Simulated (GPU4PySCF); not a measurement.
# C13H10 (SMILES c1ccc2c(c1)Cc1ccccc1-2): properties at several levels of theory

```
quantity                        value                          level  conditions
--------------------------  ---------  -----------------------------  ----------
dipole moment                  0.58 D      PBE/def2-TZVPD, GPU4PySCF         [1]
dipole moment                  0.54 D  ωB97M-V/def2-TZVPD, GPU4PySCF         [1]
highest occupied level       -5.46 eV      PBE/def2-TZVPD, GPU4PySCF         [1]
highest occupied level       -8.22 eV  ωB97M-V/def2-TZVPD, GPU4PySCF         [1]
mean static polarisability  158 bohr³      PBE/def2-TZVPD, GPU4PySCF         [1]
mean static polarisability  152 bohr³  ωB97M-V/def2-TZVPD, GPU4PySCF         [1]
orbital gap                   3.66 eV      PBE/def2-TZVPD, GPU4PySCF         [1]
orbital gap                   9.08 eV  ωB97M-V/def2-TZVPD, GPU4PySCF         [1]
```

[1] gas phase, geometry B3LYP-D3(BJ)/def2-TZVP.

Levels differ between rows, so values are not all on one footing.
